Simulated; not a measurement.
## AlB2-type RaSi2

Level of theory: DFT, PBE, scalar-relativistic, no spin polarisation; plane waves to 600 eV with PAW datasets, Γ-centred 10×10×8 mesh, 0.05 eV Gaussian smearing. The datasets are the program's generated set soft_2.

```
Ra Si
1.0
     4.21212    0.00000    0.00000
    -2.10606    3.64780    0.00000
     0.00000    0.00000    5.29253
Ra Si
1 2
Cartesian
  0.0000 0.0000 0.0000
  0.0000 2.4319 2.6463
  2.1061 1.2159 2.6463
```

The cell came from substitution into a structure type; whether the compound takes it is for experiment to say.

The cell above was scaled in volume, and shape and atoms were relaxed at each volume within its symmetry. Energies are counted from the cell above.

```csv
V (Å³/atom),ΔE (meV/atom),P (GPa)
25.62,9.4,2.1
26.02,5.3,1.3
26.56,1.7,0.9
27.11,0.0,0.0
27.65,1.5,-0.9
28.19,5.9,-1.7
29.00,17.2,-2.8
29.82,33.5,-3.7
```

Q: Can a bulk modulus be trusted from these points?

A: No. A third-order Birch–Murnaghan fit leaves a scatter of 0.22 meV/atom or an implausible B0′ (-1.0): the points don't lie on one smooth branch, as happens when the electronic, magnetic or structural state changes along the curve, or when mesh and smearing noise in a metal outweighs the curvature.

These numbers lack spin–orbit coupling.

Wall times with 3 atoms in the input, where recorded: PBE fixed-volume relaxation (7 runs), 12 to 22 s each; PBE single point, 34 s. They ran on 2 threads of Arm Neoverse V1. Each time covers all that its run computed. The hosts were shared with other jobs. The program was a development build.
